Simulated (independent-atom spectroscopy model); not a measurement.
Calculated: specular X-ray reflectivity by Parratt recursion with Névot-Croce roughness and Henke factors; no beam divergence or background; θ is the grazing angle of incidence, not 2θ. Photon energy 8047.8 eV (λ = 1.5406 Å).

Question: A film of La lies on Si (density 2.33 g/cm³, roughness 1 nm). What thickness, density and surface roughness give this curve?

(θ (°), log₁₀ R): (0.080, -0.04), (0.110, -0.06), (0.140, -0.08), (0.170, -0.10), (0.200, -0.13), (0.230, -0.18), (0.260, -0.25), (0.290, -0.40), (0.320, -0.74), (0.350, -0.95), (0.380, -1.30), (0.410, -1.46), (0.440, -1.51), (0.470, -1.86), (0.500, -1.97), (0.530, -1.90), (0.560, -2.13), (0.590, -2.42), (0.620, -2.29), (0.650, -2.32), (0.680, -2.61), (0.710, -2.73), (0.740, -2.59), (0.770, -2.67), (0.800, -2.95), (0.830, -2.99), (0.860, -2.87), (0.890, -2.97), (0.920, -3.21), (0.950, -3.22), (0.980, -3.13), (1.010, -3.22), (1.040, -3.42), (1.070, -3.43), (1.100, -3.36), (1.130, -3.44), (1.160, -3.60), (1.190, -3.62), (1.220, -3.56), (1.250, -3.63), (1.280, -3.76), (1.310, -3.79), (1.340, -3.75), (1.370, -3.80), (1.400, -3.91), (1.430, -3.94), (1.460, -3.92), (1.490, -3.96), (1.520, -4.04), (1.550, -4.08)

Answer: The curve was made with thickness 35.2 nm, density 5.3 g/cm³ and roughness 0.11 nm. In a fit the fringe spacing fixes the thickness, the fringe contrast, and the critical angle where the film's is the higher one, the density, and the decay at high angle the roughness. Three successive clear minima on this grid, from 1.07° to 1.31°, give λ/(2Δsin θ) ≈ 37 nm without a refraction correction.
